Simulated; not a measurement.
How far is this Tm₂N from the hull?

Method: DFT PBE, scalar-relativistic, plane waves, PAW, and for the lanthanide a 4f-in-core norm-conserving potential. All cells share a 690 eV cutoff and Γ-centred k meshes spaced at most about 0.3 Å⁻¹ (about 0.25 or finer for metals, 2π included). No spin polarisation.

The zero of energy is the elements' standard structures at the same level (N₂ as a molecule); no fitted shifts are applied.

All energies are static (0 K, no zero-point motion). In Tm2N P-3m1 an odd number of valence electrons (the lanthanide is held trivalent, its 4f shell in the core) allows no gap without spin; another valence of the lanthanide, a larger cell or a magnetic state could open one.

The competitors are the elements and 1 reference phase of this chemical system (from databases or known types: TmN), relaxed at the same level; other known phases may be missing.

The candidate was reached from: Te2Au type (C2/m), changed on relaxing.

```
CELL_PARAMETERS angstrom
3.42584 0.00000 0.00000
-1.71292 2.96687 0.00000
0.00000 0.00000 5.80004
ATOMIC_POSITIONS crystal
Tm 0.33333 0.66667 0.22607
Tm 0.66667 0.33333 0.77393
N 0.00000 0.00000 0.00000
```

Task: Into what would it decompose?

Result: Its formation energy is -1.084 eV/atom. The lowest competing mixture at this composition is this:

| phase | space group | source | share of atoms | ΔE_f (eV/atom) |
| --- | --- | --- | --- | --- |
| Tm | - | element | 0.3333 | 0.000 |
| TmN | Fm-3m (No. 225) | Materials Project | 0.6667 | -1.803 |

The mixture lies at -1.202 eV/atom, and the candidate lies 118 meV/atom above it (117 meV/atom from unrounded values). The candidate matches no cell in the subsets of the Crystallography Open Database and the Materials Project at hand. It is metastable at best. Whether it is a true minimum wasn't tested by phonons. It has the anti-cadmium iodide type.

The lanthanide is trivalent by construction, without f bands, f moments or other valences. The reference runs of the other elements, and any phases without the lanthanide, used 420 eV, which shifts energies against them by under 10 meV/atom. The lanthanide's reference is the lowest of its hcp, dhcp and fcc cells.
